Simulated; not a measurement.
A run. Input:

Input:
```yaml
crystal:
  lattice:
    - [2.8899998195, 0.0, 0.0]
    - [-1.4449999097, 2.5028132606, 0.0]
    - [0.0, 0.0, 2.83]
  atoms:
    - { symbol: N, position: [0.0, 0.0, 0.0] }
    - { symbol: W, position: [0.3333333333, 0.6666666667, 0.5] }
kpoints:
  mp_grid: { grid: [9, 9, 8] }
basis: { xc_grid: 2 }
hamiltonian:
  xc: pbesol
  pseudopotentials: { kind: paw }
scf:
  occupations: { method: gaussian, width: 0.05 }
relax:
  f_tol: 0.02
  max_steps: 150
  cell: {}
output: { eigenvalues: true }
```

Output (shortened):

```
Pseudopotential: N, paw, valence charge 5
Pseudopotential: W, paw, valence charge 14
Functional definition: PBEsol
Crystal: 2 atoms, lattice volume = 20.470 Å³
Basis set: ecut = 420 eV, 405 PW (Γ), exchange–correlation on 40×40×40 points (8 copies of the dense FFT grid, shifted against one another)
Bands: 14, of which v1, the nominal top of the filled ones, is band 10 counted from 1 (9 counted from 0)
Symmetry: 12 space group operations
Space group: P-6m2 (ITA 187), of the structure as read, at distance tolerance 2.7e-5 Å
k-points: 60 of 648 (time reversal used)
SCF 1 converged in 6 iterations: F = -10635.563514 eV  dr2 = 2.87e-9
relax step   1: F+E_penalty+E_count = -10635.56351443 eV  Δ(F+E_penalty+E_count) = +0.000e0 eV  max|allowed force component| = 5.551e-17 eV/Å  Δτ_max = 0.0000 Å  P = -5.606 GPa  Ω = 20.470 Å³  (6 SCF iters, dr2 threshold 1.00e-7 eV, accepted)
Crystal: 2 atoms, lattice volume = 19.799 Å³
Basis set: ecut = 420 eV, 393 PW (Γ), exchange–correlation on 40×40×40 points (8 copies of the dense FFT grid, shifted against one another)
SCF 2 converged in 6 iterations: F = -10635.575691 eV  dr2 = 4.58e-11
relax step   2: F+E_penalty+E_count = -10635.57569075 eV  Δ(F+E_penalty+E_count) = -1.218e-2 eV  max|allowed force component| = 9.252e-17 eV/Å  Δτ_max = 0.0000 Å  P = +6.207 GPa  Ω = 19.799 Å³  energy of the carried Pulay correction = +2.191e-3 eV  (6 SCF …
Crystal: 2 atoms, lattice volume = 20.144 Å³
SCF 3 converged in 6 iterations: F = -10635.586460 eV  dr2 = 3.13e-11
relax step   3: F+E_penalty+E_count = -10635.58646016 eV  Δ(F+E_penalty+E_count) = -1.077e-2 eV  max|allowed force component| = 2.776e-17 eV/Å  Δτ_max = 0.0000 Å  P = -0.313 GPa  Ω = 20.144 Å³  energy of the carried Pulay correction = +1.054e-3 eV  (6 SCF …
Crystal: 2 atoms, lattice volume = 20.116 Å³
SCF 4 converged in 6 iterations: F = -10635.587374 eV  dr2 = 6.92e-13
relax step   4: F+E_penalty+E_count = -10635.58737354 eV  Δ(F+E_penalty+E_count) = -9.134e-4 eV  max|allowed force component| = 1.203e-16 eV/Å  Δτ_max = 0.0000 Å  P = +0.120 GPa  Ω = 20.116 Å³  energy of the carried Pulay correction = +1.148e-3 eV  (6 SCF …
Crystal: 2 atoms, lattice volume = 20.092 Å³
SCF 5 converged in 6 iterations: F = -10635.586837 eV  dr2 = 8.38e-13
relax step   5: F+E_penalty+E_count = -10635.58683726 eV  Δ(F+E_penalty+E_count) = +5.363e-4 eV  max|allowed force component| = 2.776e-17 eV/Å  Δτ_max = 0.0000 Å  P = +0.279 GPa  Ω = 20.092 Å³  energy of the carried Pulay correction = +1.229e-3 eV  (6 SCF …
Crystal: 2 atoms, lattice volume = 20.116 Å³
SCF 6 converged in 6 iterations: F = -10635.587688 eV  dr2 = 2.79e-13
relax step   6: F+E_penalty+E_count = -10635.58768813 eV  Δ(F+E_penalty+E_count) = -3.146e-4 eV  max|allowed force component| = 2.776e-17 eV/Å  Δτ_max = 0.0000 Å  P = -0.031 GPa  Ω = 20.116 Å³  energy of the carried Pulay correction = +1.148e-3 eV  (6 SCF iters, accepted)
Crystal: 2 atoms, lattice volume = 20.115 Å³
SCF 7 converged in 6 iterations: F = -10635.587694 eV  dr2 = 5.22e-15
relax step   7: F+E_penalty+E_count = -10635.58769429 eV  Δ(F+E_penalty+E_count) = -6.152e-6 eV  max|allowed force component| = 9.252e-17 eV/Å  Δτ_max = 0.0000 Å  P = +0.002 GPa  Ω = 20.115 Å³  energy of the carried Pulay correction = +1.151e-3 eV  (6 SCF …
Crystal: 2 atoms, lattice volume = 20.115 Å³
SCF 8 converged in 6 iterations: F = -10635.587003 eV  dr2 = 1.51e-14
relax step   8: F+E_penalty+E_count = -10635.58700292 eV  Δ(F+E_penalty+E_count) = +6.914e-4 eV  max|allowed force component| = 9.252e-17 eV/Å  Δτ_max = 0.0000 Å  P = -0.048 GPa  Ω = 20.115 Å³  stress off target by 1.36e-1 GPa  SCF on the basis re-selected at …
Crystal: 2 atoms, lattice volume = 20.112 Å³
SCF 9 converged in 6 iterations: F = -10635.587021 eV  dr2 = 1.19e-14
relax step   9: F+E_penalty+E_count = -10635.58702115 eV  Δ(F+E_penalty+E_count) = -1.823e-5 eV  max|allowed force component| = 5.551e-17 eV/Å  Δτ_max = 0.0000 Å  P = +0.005 GPa  Ω = 20.112 Å³  energy of the carried Pulay correction = +1.134e-5 eV  (6 SCF …
Crystal: 2 atoms, lattice volume = 20.112 Å³
SCF 10 converged in 7 iterations: F = -10635.587039 eV  dr2 = 1.42e-15
relax step  10: F+E_penalty+E_count = -10635.58703853 eV  Δ(F+E_penalty+E_count) = -1.738e-5 eV  max|allowed force component| = 4.626e-17 eV/Å  Δτ_max = 0.0000 Å  P = +0.005 GPa  Ω = 20.112 Å³  stress off target by 4.81e-3 GPa  SCF on the basis re-selected at …
SCF converged after 7 iterations
Stability not checked: this state was not tested for a lower state beside it, because too few of the mixer's solves of this state at the end of the SCF gave a …
Free energy (F): -10635.587039 eV
Harris-Foulkes:  -10635.587039 eV  (|F-HF|=0.00e0)
Internal energy: -10635.585515 eV  (E = F + TS)
E sigma→0 (E₀):  -10635.586277 eV
Entropy (-TS):   -0.001524 eV (-0.762 meV/atom)
Fermi energy:    23.116919 eV
--- Per-component energies (eV) ---
  E_band       = -39.095023
  E_kinetic    = 585.291026
  E_local      = -684.564128  (includes V_loc(G=0)·N_el)
  E_nonlocal   = 48.375169
  E_hartree    = 237.369917
  E_xc         = -326.031656
  E_vxc        = -316.363108  (∫ρ·V_xc dr)
  E_paw        = -8558.662449  (= ΣΔE_a)
  E_vpaw       = -146.573845  (= ΣTr[D̂ρ^β])
  E_aug_tail   = 0.000029  (compensation charges beyond the density's cutoff)
  E_ewald      = -1937.613314
  E_core_change = 0.249891  (= ΣΔE_core)
  E_smearing   = -0.001524  (= −TS)
  E_closure    = 0.000000  (closes the sum)
  Σ components = -10635.587039   (vs F -10635.587039, Δ=0.00e0)
--- Forces (eV/Å), atoms counted from 1 ---
  atom   1  N      0.00000000     0.00000000     0.00000000
  atom   2  W      0.00000000     0.00000000     0.00000000
  max |Σ_I F_I| component: 2.04e-16 eV/Å
--- Stress (GPa, compression-positive) ---
        0.004814       0.000000       0.000000
        0.000000       0.004814       0.000000
        0.000000       0.000000       0.004058
  P = ⅓ Tr σ = 0.0046 GPa (0.046 kbar)
--- Band table (eV; the first three rows and the last of 60) ---
  k-point 0: bands = ["-52.4583", "-16.7437", "-16.2109", "-16.2109", "3.5482", "16.6493", "17.0613", "17.0613", "18.4947", "24.5690", "24.6333", "24.6333", "24.7946", "24.7946"]
  k-point 1: bands = ["-52.4533", "-16.8502", "-16.2025", "-16.2025", "3.8635", "15.8107", "17.1914", "17.1914", "19.1274", "23.1755", "23.1755", "25.0914", "25.7597", "25.7597"]
  k-point 2: bands = ["-52.4411", "-17.0999", "-16.1824", "-16.1824", "4.6972", "14.1496", "17.5187", "17.5187", "20.5830", "21.8223", "21.8223", "25.7597", "25.7597", "26.3095"]
  k-point 59: bands = ["-52.3340", "-17.1627", "-16.8743", "-16.8129", "5.8929", "13.0124", "14.8193", "17.5183", "20.6757", "25.7388", "25.7931", "27.7977", "28.9878", "30.4278"]
--- Relaxed structure (8 steps of the walk, 7 accepted, 2 SCFs on fresh bases) ---
  F+E_penalty+E_count = -10635.58703853 eV   max|allowed force component| = 4.626e-17 eV/Å   (the final SCF, on the basis selected at the relaxed cell)
  cell:  # Å, volume = 20.1118 Å³
    - [2.8348355952533404, -2.8316572921264534e-11, 0.0]
    - [-1.4174177976021474, 2.4550396410559316, 0.0]
    - [0.0, 0.0, 2.8897801102742986]
  atoms:
    - { symbol: N, position: [0.0, -2.775557561562892e-17, 0.0] }
    - { symbol: W, position: [0.3333333333333333, 0.6666666666666667, 0.49999999999999994] }
```

Cost: very roughly 20 core-seconds on shared cores.

The workflow started from an entry of the Crystallography Open Database (COD), which files this formula under 2 space groups. Whether it is the stable phase at ambient conditions was not checked. The PBEsol relaxation kept the symmetry of its start; whether a distortion lowers the energy is not shown. The run is not spin-polarised. Spin–orbit coupling is left out wherever it is not named.

Potentials: the later of the program's two PAW sets.

The program is a plane-wave DFT code.
